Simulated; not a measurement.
Cd2TeS:
Space group P3m1 (No. 156); a = b = 4.3931 Å, c = 7.2029 Å, α = β = 90.00°, γ = 120.00°

```csv
atom,site,symmetry,x,y,z
Cd,1c,3m.,0.6667,0.3333,0.4728
Cd,1a,3m.,0.0000,0.0000,0.0247
Te,1a,3m.,0.0000,0.0000,0.6304
S,1c,3m.,0.6667,0.3333,0.1200
```

Relaxed at zero pressure with DFT-r²SCAN with PAW potentials.

Problem. The volume is lowered by 3 % and shape and atoms relax at that volume. What pressure results, and how do the axes share the change?

Solution. 1.5 GPa; a -1.1 %, b -1.1 %, c -0.9 %; the energy rises by 4 meV/atom.

Problem. The gap sampled on the k-mesh is 0.48 eV before. And after?

Solution. 0.51 eV.

Problem. Give the new structure.

Solution. 
Space group P3m1 (No. 156); a = 4.347 Å, b = 4.347 Å, c = 7.137 Å, α = 90.00°, β = 90.00°, γ = 120.00°

```tsv
atom	site	symmetry	x	y	z
Cd	1c	3m.	0.6667	0.3333	0.4719
Cd	1a	3m.	0.0000	0.0000	0.0253
Te	1a	3m.	0.0000	0.0000	0.6315
S	1c	3m.	0.6667	0.3333	0.1193
```

The phase is kept; no other phase was compared at this pressure.

The workflow started from a Materials Project entry (that database holds measured and hypothetical structures alike); the Crystallography Open Database copy checked does not list it. Its standing as an ambient phase is unchecked. The cell was relaxed with r²SCAN under the symmetry of its start; of distortions, only those at the zone centre were tested. Spin–orbit coupling is left out wherever it is not named.

Potentials: the later of the program's two PAW sets.
